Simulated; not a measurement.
## Mo3W: balancing the decomposition

Method: DFT PBE, scalar-relativistic, plane waves, PAW. Settings: cutoff 420 eV, Γ-centred meshes spaced at most about 0.3 Å⁻¹, and about 0.25 Å⁻¹ or finer for metals (2π included), Gaussian smearing. No spin polarisation.

Formation energies are uncorrected and refer to the elements' standard structures at the same level.

Temperature and zero-point effects are left out. Spin–orbit coupling, which can matter for W, is left out.

A trial structure of Mo3W (reached from: Zr3Au type (Pm-3n); relaxed: space group Pm-3n (No. 223), a = 5.054 Å) has a formation energy of 0.085 eV/atom. At its composition the lowest mixture among the elements and 1 reference phase computed alike (others may be missing) consists of these:

```json
{"phase": "Mo (solid)", "source": "element", "ΔE_f (eV/atom)": "0.000"}
{"phase": "MoW (Cmmm)", "source": "Materials Project", "ΔE_f (eV/atom)": "-0.002"}
```

Problem. Write the balanced decomposition and find its energy per atom, per formula unit and per mole of formula units.

Solution. Balancing Mo and W gives Mo3W → 2 Mo + MoW. The left side holds 4 atoms, and the products take 2/4 (Mo) and 2/4 (MoW) of them. The mixture therefore lies at 2/4 × (0.000) + 2/4 × (-0.002) = -0.001 eV/atom. The reaction energy is -0.001 − (0.085) = -0.086 eV/atom. Times 4 atoms that is -0.344 eV per Mo3W, and times 96.485 it is -33 kJ per mole of Mo3W. Decomposition is downhill, so the trial structure is unstable against this mixture.
